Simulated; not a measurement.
Data:

HgO:
Space group P3₂21 (No. 154); a = 3.522 Å, b = 3.522 Å, c = 8.615 Å, α = 90.00°, β = 90.00°, γ = 120.00°

```
atom  site  symmetry       x       y       z
----  ----  --------  ------  ------  ------
Hg      3a       .2.  0.7538  0.7538  0.0000
O       3b       .2.  0.4654  0.4654  0.5000
```

This is the LDA-relaxed structure.

**Question.** All from LDA in a plane-wave PAW code, unless another level is named. Give the Bader charges.

**Answer.** Hg +0.90, O -0.90 e.

**Question.** And the electronic dielectric constant ε∞ (DFPT)?

**Answer.** 6.01 (xx = yy), 7.21 (zz).

Space group P3_221. The workflow started from a Materials Project entry (that database holds measured and hypothetical structures alike); the Crystallography Open Database copy checked does not list it. COD files the formula under space group No. 44, 62, so this cell is another polymorph or a model. Its standing as an ambient phase is unchecked. The LDA relaxation kept the symmetry of its start; its stability against distortions is not shown here. A crystal of weakly bound chains computed without a dispersion correction: the cell and the soft elastic constants depend strongly on that. Scalar-relativistic: spin–orbit coupling is off unless named, which matters more the heavier the elements.

Potentials: the later of the program's two PAW sets.
